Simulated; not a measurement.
CoIr: reading a single point

```yaml
crystal:
  lattice:
    - [4.51394, 0.00000, 0.00000]
    - [0.00000, 4.51394, 0.00000]
    - [0.00000, 0.00000, 4.51394]
  atoms:
    - { symbol: Co, position: [0.84000, 0.84000, 0.84000] }
    - { symbol: Co, position: [0.66000, 0.16000, 0.34000] }
    - { symbol: Co, position: [0.34000, 0.66000, 0.16000] }
    - { symbol: Co, position: [0.16000, 0.34000, 0.66000] }
    - { symbol: Ir, position: [0.14000, 0.14000, 0.14000] }
    - { symbol: Ir, position: [0.36000, 0.86000, 0.64000] }
    - { symbol: Ir, position: [0.64000, 0.36000, 0.86000] }
    - { symbol: Ir, position: [0.86000, 0.64000, 0.36000] }
```

Level: PBE, no spin polarisation; 420 eV; 8×8×8 Γ-centred mesh; fermi-dirac occupations (width 0.1 eV); the program, fixed geometry.

Question: What is the formation energy?

Answer: 0.45 eV an atom against the elements' usual phases (free molecules for gases, crystals otherwise, with no correction for O₂ or N₂), so at this geometry it isn't bound against them. Relaxing would lower it.

Question: What does the stress say?

Answer: The pressure is 44.5 GPa (compression positive), so with the atoms held at these fractions the cell would first expand; the forces are large, so a full relaxation may end otherwise.

Question: What do density and ELF say about some of the short contacts?

Answer: Co–Ir at 2.35 Å: least valence density 0.63 e/Å³ and ELF 0.31 there. These are pseudo-fields; inside the PAW spheres they differ from the all-electron ones.

Question: Is there a gap?

Answer: It is a metal, with about 11 states/eV a cell as the mean within 0.25 eV of the Fermi level, mostly Co d (60 %) and Ir d (38 %).

Origin: a known structure type with other elements, at an estimated volume, so it need not be a known compound. Caveats: no spin polarisation, so a magnetic state may lie lower; atoms or cell far from equilibrium.

The run behind this (8 atoms in its input) took 2.7 min of wall time on one thread (processor not recorded). The program was a development build.
